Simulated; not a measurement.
SiO2:
```
SiO2
1.0
    2.61284     0.00000     0.00000
   -1.30642     2.26278     0.00000
    0.00000     0.00000     9.87882
Si O
2 4
Direct
  0.33333   0.66667   0.25000
  0.66667   0.33333   0.75000
  0.33333   0.66667   0.64016
  0.66667   0.33333   0.14016
  0.66667   0.33333   0.35984
  0.33333   0.66667   0.85984
```

Relaxed with PBE+D3(BJ).

Problem. Give the optical modes at the zone centre with their infrared and Raman activity from DFPT, PBE+D3(BJ) in a plane-wave PAW code.

Solution. Transverse frequencies, without the LO–TO term; a row sums one degenerate level.

```
ω (cm⁻¹)  degeneracy  IR ((D/Å)²/amu)  Raman (Å⁴/amu)  activity  symmetry
--------  ----------  ---------------  --------------  --------  --------
272i               2             0.00               0    silent       E2u
266i               2             0.00            0.88     Raman       E1g
33                 2             0.00               0    silent       E2g
76                 1             0.00               0    silent       B1g
431                2            88.23               0        IR       E1u
432                2             0.00              11     Raman       E2g
810                1             9.53               0        IR       A2u
844                1             0.00               0    silent       B2u
850                1             0.00             210     Raman       A1g
889                1             0.00               0    silent       B1g
```

Problem. How high does the top mode go among those that the LO–TO term moves?

Solution. 775 cm⁻¹ for q along x, 775 cm⁻¹ for q along y, 886 cm⁻¹ for q along z.

Space group P6_3/mmc. A made-up cell: these elements were put on the sites of a structure type; the Crystallography Open Database files this formula in space group No. 194, but the cells were not matched. It is not the phase usual at ambient conditions (space group No. 92, 152, 154). The PBE+D3(BJ) relaxation kept the symmetry of its start. At this level the phase is dynamically unstable (imaginary phonons). The volume moved by 33 % from the start of the relaxation.

Potentials: the later of the program's two PAW sets.
